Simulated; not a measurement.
Bulk modulus by a P(V) fit from LDA minus that from PBEsol (% of the latter), each on its own relaxed cell (plane waves, PAW; no spin–orbit coupling, no Hubbard U), by class (classes overlap):

```tsv
class	phases	mean	median	mean absolute	10th percentile	90th percentile	share above zero (%)
elements	16	14	10	14	4	17	100
intermetallics	95	8	7	8	5	11	100
oxides of main-group metals and silicon	17	8	10	10	1	12	88
transition-metal oxides	22	8	8	8	6	12	100
rare-earth compounds	15	8	7	8	5	11	100
halides	38	23	21	23	16	32	100
sulfides, selenides and tellurides	45	10	10	10	6	12	100
nitrides	26	7	6	7	4	10	100
phosphides, arsenides and antimonides	26	6	6	6	4	8	100
carbides, borides and silicides	34	5	5	5	4	6	100
crystals with elements from indium on	153	10	8	10	5	18	100
all crystals	330	10	8	10	5	18	99
```

Some cases that may be named, with their rank among the 330 from the lowest: SiO2, P4_12_12 (Si on 4a, O on 8b) -8 % (rank 2); Al, bcc (W type) 1 % (rank 3); InGaAs2, R3m (In on 3a, Ga on 3a, As on 3a, As on 3a) 8 % (rank 165); BePd, CsCl type 8 % (rank 166); Cs2SnI6, Fm-3m (Cs on 8c, Sn on 4a, I on 24e) 52 % (rank 329); I, molecular I2 type 80 % (rank 330).

The phases are those computed here (of each formula those with measured values and the lowest at some level), not a balanced benchmark, and neither functional is the truth. Pairs that end in unlike spin orders or unlike minima (c/a over 6 % apart, 30 % for weakly bound crystals), magnets with 4f shells, solids of gases and phases set aside for tests are left out.

1 of the phases carry moments, in the orders computed and without U. 2 hold 4f electrons in the valence, where a lower state may exist. 2 are weakly bound layers, chains or molecules.

Not the usual ambient phase: Al, bcc (W type); SiO2, P4_12_12 (alpha-cristobalite, metastable against quartz). Standing as an ambient phase not checked: InGaAs2, R3m (In on 3a, Ga on 3a, As on 3a, As on 3a); BePd, CsCl type. Weakly bound layers, chains or molecules computed without a dispersion correction, so cells and soft constants are ill determined: I, molecular I2 type with LDA; I, molecular I2 type with PBEsol. Perhaps ordered models of mixed-site phases: InGaAs2, R3m (In on 3a, Ga on 3a, As on 3a, As on 3a). Unstable at this level: Al, bcc (W type) with LDA; Al, bcc (W type) with PBEsol. All cells were relaxed under the symmetry of their starts (and spin orders); stability against distortions was not tested throughout. Named crystals with no word on spin ran without spin polarisation. Spin–orbit coupling is left out wherever it is not named.

Potentials: the later of the program's two PAW sets.

The program is a plane-wave DFT code.
